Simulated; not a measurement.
BaTiO$_{3}$:
```yaml
crystal:
  lattice:
    - [2.83232, 1.63524, 2.32862]
    - [-2.83232, 1.63524, 2.32862]
    - [0.00000, -3.27048, 2.32862]
  atoms:
    - { symbol: Ba, position: [0.00225, 0.00225, 0.00225] }
    - { symbol: Ti, position: [0.51637, 0.51637, 0.51637] }
    - { symbol: O, position: [0.48786, 0.97676, 0.48786] }
    - { symbol: O, position: [0.48786, 0.48786, 0.97676] }
    - { symbol: O, position: [0.97676, 0.48786, 0.48786] }
```

Relaxed with HSE06. Special points in fractions of this cell's reciprocal vectors: Γ (0.000, 0.000, 0.000); T (0.500, 0.500, 0.500); H2 (0.505, 0.495, 0.500); H0 (0.500, -0.495, 0.495); L (0.500, 0.000, 0.000); S0 (0.498, -0.498, 0.000); S2 (0.502, 0.000, 0.498); F (0.500, 0.000, 0.500).

### Question
List the band energies nearest the valence-band maximum at these points for DFT-HSE06 with PAW potentials.

### Answer
In eV from the valence-band maximum; about four levels below and three above (degenerate sets whole), none deeper than 8.9 eV; points with the same levels are listed once.

```tsv
k	below	above
Γ	-1.14 -0.60 -0.46 -0.46	4.13 4.13 4.31
T	-2.39 -0.03 -0.03 0.00	6.14 6.36 6.36
L	-1.73 -1.62 -1.05 -0.91	4.30 5.55 5.70
S0	-1.74 -0.92 -0.85 -0.06	5.67 5.67 6.07
```

Space group R3m. This is a known low-temperature phase of the composition, computed here at zero pressure and temperature. The cell was relaxed with HSE06 under the symmetry of its start; whether a distortion lowers the energy is not shown. No spin polarisation was allowed. The hybrid was solved on a coarse mesh, the path and, where they were found, the r²SCAN edge points; its band edges are the extreme levels among these. Spin–orbit coupling is left out wherever it is not named.

Potentials: the earlier of the program's two PAW sets. The files were generated under PBE; for other functionals the program regenerates the frozen cores, and for LDA and PBEsol the local potential too.
